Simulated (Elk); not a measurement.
Compton profiles of SrCa (P-6m2)

```yaml
crystal:
  lattice:
    - [4.12834, 0.00000, 0.00000]
    - [-2.06417, 3.57525, 0.00000]
    - [0.00000, 0.00000, 6.78875]
  atoms:
    - { symbol: Sr, position: [0.66667, 0.33333, 0.50000] }
    - { symbol: Ca, position: [0.00000, 0.00000, 0.00000] }
```

The conventional cell has a = 4.128 Å, b = 4.128 Å, c = 6.789 Å, α = 90.00°, β = 90.00°, γ = 120.00°. Sr (atom 1) has 6 Sr at 4.13 Å and 6 Ca at 4.15 Å as nearest neighbours. Ca (atom 2) is surrounded by 6 Ca at 4.13 Å and 6 Sr at 4.15 Å.

Computed, not measured; unless marked otherwise by PBEsol, all-electron APW+lo in Elk 11.2.3 with local patches, scalar-relativistic. k mesh 8×8×4, Fermi-Dirac smearing of 0.054 eV, RKmax 7.5. Cell and positions are as listed in the database, not relaxed. This phase needn't be the one found at ambient conditions.

The momentum density of the 20 electrons in bands (cores left out) is summed up to 8 bohr⁻¹ and integrated over planes: J(p) = ∬ ρ(p) d²p⊥, in electrons a cell per bohr⁻¹, impulse approximation, no correlation correction.

What are the directional profiles (Cartesian directions)?

```tsv
p (bohr⁻¹)	J[x]	J[y]	J[z]
0.00	10.860	11.126	11.226
0.25	10.000	9.798	9.697
0.50	6.900	6.905	6.995
0.75	5.052	5.098	5.103
1.00	3.727	3.693	3.690
1.25	2.500	2.506	2.512
1.50	1.611	1.629	1.632
1.75	1.028	1.022	1.025
2.00	0.649	0.648	0.650
2.25	0.422	0.423	0.425
2.50	0.297	0.300	0.302
2.75	0.232	0.230	0.229
3.00	0.187	0.187	0.188
3.25	0.160	0.161	0.161
3.50	0.142	0.140	0.140
3.75	0.123	0.123	0.123
4.00	0.107	0.108	0.107
```

How many electrons have |p| along the first direction under 4 bohr⁻¹?

Twice the area under J[x] is 19.26 (the cutoff trims the planes, and the coarse grid in p adds an error of a per cent or so) of 20; the rest lies at higher momentum, in the tails that orthogonality to the cores and any tightly bound shells give, or beyond the cutoff.

Limits of these numbers: this read-out of Elk was held against a second program or published values on a few crystals only; anisotropy of a metal carries mesh noise.

Cost: the Elk run behind this (2 atoms in its input, one SCF iteration) took 2.8 min on one thread of Arm Neoverse V1. The command was `OMP_NUM_THREADS=1 elk`. The host was shared, so the time is rough.
